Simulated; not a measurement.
SnO2:
Space group P4₂/mnm (No. 136); a = b = 4.760 Å, c = 3.201 Å, α = β = γ = 90.00°

```tsv
atom	site	symmetry	x	y	z
Sn	2a	m.mm	0.0000	0.0000	0.0000
O	4f	m.2m	0.3059	0.3059	0.0000
```

Relaxed at zero pressure with r²SCAN in a plane-wave PAW code.

Task: The volume is raised by 3 % and shape and atoms relax at that volume. What pressure results, and how do the axes share the change?

Result: -5.5 GPa; a 1.2 %, b 1.2 %, c 0.5 %; the energy rises by 6 meV/atom.

Task: The gap sampled on the k-mesh is 1.77 eV before. And after?

Result: 1.46 eV.

Task: Give the new structure.

Result: 
Space group P4₂/mnm (No. 136); a = b = 4.8187 Å, c = 3.2168 Å, α = β = γ = 90.00°

```tsv
atom	site	symmetry	x	y	z
Sn	2a	m.mm	0.0000	0.0000	0.0000
O	4f	m.2m	0.3066	0.3066	0.0000
```

The phase is kept; no other phase was compared at this pressure.

Space group P4_2/mnm (rutile). The r²SCAN relaxation kept the symmetry of its start; of distortions, only those at the zone centre were tested. Spin–orbit coupling is left out wherever it is not named.

Potentials: the later of the program's two PAW sets.
